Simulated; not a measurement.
Zr:
```
CELL_PARAMETERS angstrom
     -1.78725     1.78725     1.78725
      1.78725    -1.78725     1.78725
      1.78725     1.78725    -1.78725
ATOMIC_POSITIONS crystal
  Zr 0.00000 0.00000 0.00000
```

Relaxed with PBE. Special points in fractions of this cell's reciprocal vectors: Γ (0.000, 0.000, 0.000); H (0.500, -0.500, 0.500); N (0.000, 0.000, 0.500); P (0.250, 0.250, 0.250).

Question: List the band energies nearest the Fermi level at these points for PBE with spin–orbit coupling in a plane-wave PAW code.

Answer: In eV from the Fermi level; about four levels below and three above (degenerate sets whole), none deeper than 8.9 eV; points with the same levels are listed once.

| k | below | above |
|---|---|---|
| Γ | -5.36 -5.36 | 1.14 1.14 1.14 1.14 |
| H | -2.58 -2.58 -2.58 -2.58 | 5.75 5.75 5.75 5.75 |
| N | -2.80 -2.80 -0.66 -0.66 | 1.70 1.70 3.69 3.69 |
| P | -0.45 -0.45 -0.45 -0.45 | 4.50 4.50 4.50 4.50 |

Space group Im-3m (bcc (W type)). This is a known high-temperature phase of the composition, computed here at zero pressure and temperature. The PBE relaxation kept the symmetry of its start. At this level the phase is mechanically unstable. No spin polarisation was allowed.

Potentials: the later of the program's two PAW sets.
